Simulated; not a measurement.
InF3:
```
InF3
1.0
    2.79071     1.61121     4.86033
   -2.79071     1.61121     4.86033
    0.00000    -3.22243     4.86033
In F
2 6
Direct
  0.50000   0.50000   0.50000
  0.00000   0.00000   0.00000
  0.35599   0.75000   0.14401
  0.64401   0.25000   0.85599
  0.14401   0.35599   0.75000
  0.85599   0.64401   0.25000
  0.75000   0.14401   0.35599
  0.25000   0.85599   0.64401
```

Relaxed with PBE. Special points in fractions of this cell's reciprocal vectors: Γ (0.000, 0.000, 0.000); T (0.500, 0.500, 0.500); H2 (0.760, 0.240, 0.500); H0 (0.500, -0.240, 0.240); L (0.500, 0.000, 0.000); S0 (0.370, -0.370, 0.000); S2 (0.630, 0.000, 0.370); F (0.500, 0.000, 0.500).

### Question
List the band energies nearest the valence-band maximum at these points for plane-wave PAW PBE.

### Answer
In eV from the valence-band maximum; about four levels below and three above (degenerate sets whole), none deeper than 8.9 eV; points with the same levels are listed once.

```
k                     below                  above
--  -----------------------  ---------------------
Γ   -0.18 -0.18 -0.01 -0.01        4.01 9.53 10.65
T   -0.17 -0.17 -0.17 -0.17  6.46 6.46 11.36 11.36
H2  -0.22 -0.22 -0.11 -0.11  7.01 7.01 10.06 10.06
L   -0.18 -0.18 -0.14 -0.14  6.49 6.49 11.03 11.03
S0  -0.28 -0.20 -0.17 -0.06         6.72 7.21 9.91
F    -0.24 -0.22 -0.12 0.00         6.39 8.09 9.68
```

Space group R-3c. Its axis ratio c/a = 2.61 departs by over 6 % from that of the usual cell of this phase: another minimum, or an error of the functional. Symmetry was held in the PBE relaxation; whether a distortion lowers the energy is not shown. Spin–orbit coupling is left out wherever it is not named.

Potentials: the later of the program's two PAW sets.
